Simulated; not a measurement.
MoS2:
```cif
data_Mo3S6
_chemical_formula_sum 'Mo3 S6'
_space_group_name_H-M_alt 'R3m :H'
_space_group_IT_number 160
_space_group_name_Hall 'R 3 -2"'
_cell_length_a 3.12636
_cell_length_b 3.12636
_cell_length_c 17.97320
_cell_angle_alpha 90.000
_cell_angle_beta 90.000
_cell_angle_gamma 120.000
loop_
_atom_site_label
_atom_site_type_symbol
_atom_site_symmetry_multiplicity
_atom_site_Wyckoff_symbol
_atom_site_fract_x
_atom_site_fract_y
_atom_site_fract_z
_atom_site_occupancy
Mo1 Mo 3 a 0.00000 0.00000 0.00024 1
S1 S 3 a 0.00000 0.00000 0.58052 1
S2 S 3 a 0.00000 0.00000 0.75322 1
```
(The calculation used a cell of 3 atoms; values per cell refer to that cell.)

Relaxed at zero pressure with plane-wave PAW LDA.

Question: The volume is lowered by 9 % and shape and atoms relax at that volume. What pressure results, and how do the axes share the change?

Answer: 6.9 GPa; a -1.4 %, b -1.4 %, c -6.4 %; the energy rises by 27 meV/atom.

Question: The gap sampled on the k-mesh is 0.73 eV before. And after?

Answer: 0.28 eV.

Question: Give the new structure.

Answer: 
Space group R3m, hexagonal axes (No. 160); a = 3.0830 Å, b = 3.0830 Å, c = 16.8188 Å, α = 90.00°, β = 90.00°, γ = 120.00°

```csv
atom,site,symmetry,x,y,z
Mo,3a,3m,0.0000,0.0000,0.0003
S,3a,3m,0.0000,0.0000,0.5745
S,3a,3m,0.0000,0.0000,0.7592
```

The phase is kept; no other phase was compared at this pressure.

The LDA relaxation kept the symmetry of its start. No spin polarisation was allowed. A crystal of weakly bound layers computed without a dispersion correction: the cell and the soft elastic constants depend strongly on that. Scalar-relativistic: spin–orbit coupling is off unless named, which matters more the heavier the elements.

Potentials: the earlier of the program's two PAW sets. The files were generated under PBE; for other functionals the program regenerates the frozen cores, and for LDA and PBEsol the local potential too.
